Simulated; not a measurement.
Simulated. Plane-wave DFT: an element X is put into a periodic supercell of the crystal below and the atoms relax. X is one of the candidates, and is told by the neutral defect's formation energy over the elements (uncorrected), its moments where the run had spin, and its relaxed neighbours, eight at most.

```
cell
1.0
     4.0859    0.0000    0.0000
     0.0000    4.0859    0.0000
     0.0000    0.0000    4.0859
Lu Pt
1 3
Direct
  0.0000 0.0000 0.0000
  0.0000 0.5000 0.5000
  0.5000 0.5000 0.0000
  0.5000 0.0000 0.5000
```

- host atoms in supercell: 32
- functional: PBE
- wave cutoff: 420 eV
- k mesh: 3, 3, 3
- k shift: 0, 0, 0 mesh steps
- gaussian smearing: 0.05 eV
- start displacement: 0.05 angstrom
- electrons started on: no chosen atoms
- candidate elements: C, Mg, Cl, Ca, In, Hf
- found formation energy: 0.998 eV
- found largest move from host sites: 0.063 angstrom

```csv
supercell vector,supercell times a (host cell vectors),supercell times b (host cell vectors),supercell times c (host cell vectors)
A,0,-2,0
B,2,0,0
C,0,0,2
```

```json
{"change element": "X", "change kind": "interstitial", "change place a (host cell vectors)": "0.5", "change place b (host cell vectors)": "-1.5", "change place c (host cell vectors)": "0.5"}
```

| found neighbour element | found neighbour distance (angstrom) |
| --- | --- |
| Pt | 2.096 |
| Pt | 2.096 |
| Pt | 2.096 |
| Pt | 2.096 |
| Pt | 2.096 |
| Pt | 2.097 |

Problem. Which element is X?

Solution. C.

Caveats: one random start near the defect, so other minima are possible; the supercell is small.

Wall-clock times: PBE cell relaxation (4 atoms), 9.1 s; PBE single point (32 atoms), 13 s; PBE relaxation (33 atoms), 13 min. They ran on 8 threads of Arm Neoverse V1. Launch command: `dft run input.yaml --threads 8 --pin off --max-ram 14336MiB --backend cpu --events-out ev --progress --plain --runs-dir out`. Each time covers all that its run computed. The machines were shared, and the program was a development build.
